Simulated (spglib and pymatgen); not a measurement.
Space group P6₃/m (No. 176); a = 8.051 Å, b = 8.051 Å, c = 3.084 Å, α = 90.00°, β = 90.00°, γ = 120.00°

| atom | site | symmetry | x | y | z |
|---|---|---|---|---|---|
| Ge | 6h | m.. | 0.2355 | 0.4063 | 0.2500 |
| N | 2c | -6.. | 0.3333 | 0.6667 | 0.2500 |
| N | 6h | m.. | 0.3304 | 0.0273 | 0.2500 |

All N atoms are moved by 0.15 Å along [111], the rest is kept.

Which space group has the crystal after this change?

Triclinic, point group 1 (order 1, from 12), Pearson symbol aP14. Sites in one of the equivalent settings:

Space group P1 (No. 1); a = 3.0835 Å, b = 8.0509 Å, c = 8.0509 Å, α = 120.00°, β = 90.00°, γ = 90.00°

```csv
atom,site,symmetry,x,y,z
Ge,1a,1,0.7500,0.8292,0.2355
Ge,1a,1,0.2500,0.1708,0.7645
Ge,1a,1,0.2500,0.5937,0.8292
Ge,1a,1,0.7500,0.4063,0.1708
Ge,1a,1,0.7500,0.7645,0.5937
Ge,1a,1,0.2500,0.2355,0.4063
N,1a,1,0.7674,0.6841,0.3507
N,1a,1,0.2674,0.3507,0.6841
N,1a,1,0.7674,0.6870,0.9901
N,1a,1,0.2674,0.3478,0.0447
N,1a,1,0.2674,0.7143,0.6870
N,1a,1,0.7674,0.3205,0.3478
N,1a,1,0.7674,0.0447,0.7143
N,1a,1,0.2674,0.9901,0.3205
```

The structure is the DFT-relaxed one (GGA, GGA+U or r2SCAN) of Materials Project entry mp-13852. Worked out with spglib and pymatgen to 0.01 Å.
